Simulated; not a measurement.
## Data sheet: O (DFT)

O:
```yaml
crystal:
  lattice:
    - [4.37655, 0.00000, 0.00000]
    - [0.00000, 3.48020, 0.00000]
    - [-2.12970, 0.00000, 4.06931]
  atoms:
    - { symbol: O, position: [0.91406, 0.00000, 0.07140], spin: 1.0 }
    - { symbol: O, position: [0.08594, 0.00000, 0.92860], spin: 1.0 }
    - { symbol: O, position: [0.41406, 0.50000, 0.57140], spin: -1.0 }
    - { symbol: O, position: [0.58594, 0.50000, 0.42860], spin: -1.0 }
```

Space group C2/m (No. 12), α-O2; conventional cell a = 4.6484 Å, b = 3.4802 Å, c = 4.3765 Å, α = γ = 90.00°, β = 118.91°.

Method: plane-wave PAW r²SCAN. Geometry: relaxed at this level of theory. Other levels are named where they apply.

**Cell and energy**

| Property | Result |
|---|---|
| Volume per atom | 15.50 Å³ |
| Density | 1.71 g/cm³ |

**Electronic structure**

| Quantity | Result |
|---|---|
| Band gap | 2.69 eV (indirect) |
| Valence-band maximum | at Γ |
| Conduction-band minimum | at E (k = 0.500, 0.500, 0.500) |
| Smallest direct gap on the standard path | 2.73 eV |

**Magnetism**

| Quantity | Value |
|---|---|
| Magnetic order | antiferromagnetic |
| Net moment | 0.00 μB per atom |

Symmetry was held in the r²SCAN relaxation, as lowered by the spin order. The final state is antiferromagnetic, chosen from 5 collinear starts compared on coarse meshes (ties went to the first, and starts can fall back to one state), not a proven ground state. Textbook magnetic order: antiferromagnetic. The substance is a gas or liquid at ambient conditions; this is its low-temperature solid. Other orbital occupations within this spin state were not tried. No Hubbard U is applied. A crystal of weakly bound units computed without a dispersion correction: the cell and the soft elastic constants depend strongly on that. Point labels and valley counts follow the cell and symmetry of the run, lower than the named group.

Potentials: the later of the program's two PAW sets.
